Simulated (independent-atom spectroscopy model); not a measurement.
## LiEuAs: electron-excited X-ray lines

Material: LiEuAs, density 5.895 g/cm³ (from a DFT-relaxed cell). Calculated thin-foil intensities (RBEB ionisation, xraylib yields and rates) for an ideal detector. Only a fixed set of main lines is modelled (Kα, Kβ; from Sc Lℓ, Lη, Lα, Lβ1-4,6,15, Lγ1-3; from Gd Mα and Mβ, which are rough), and Siegbahn partners within 80 eV are merged at their weighted mean. Lines under 0.5 % are left out.

Conditions: 100 keV beam, spectrum up to 40 keV.

```csv
energy (keV),assignment,relative intensity
1.120,As Lℓ,4.7
1.155,As Lη,1.8
1.282,"As Lα1,2",100.0
1.317,As Lβ1,42.2
1.384,"As Lβ3,4",5.9
5.177,Eu Lℓ,3.6
5.817,Eu Lη,1.0
5.843,"Eu Lα1,2",87.3
6.438,Eu Lβ4,5.7
6.457,Eu Lβ1,38.4
6.571,Eu Lβ3,8.3
6.617,Eu Lβ6,0.83
6.844,"Eu Lβ2,15",14.6
7.484,Eu Lγ1,6.6
7.784,"Eu Lγ2,3",3.4
10.532,"As Kα1,2",69.0
11.724,"As Kβ1,3",10.1
```

Q: How do the shares of the listed intensity compare with the atomic fractions?

A: As: 57.9 % of the intensity, 33.3 % of the atoms; Eu: 42.1 % of the intensity, 33.3 % of the atoms. Ionisation cross sections and fluorescence yields differ from line to line. No peak is listed for Li (not excited, outside the range or under the cut).
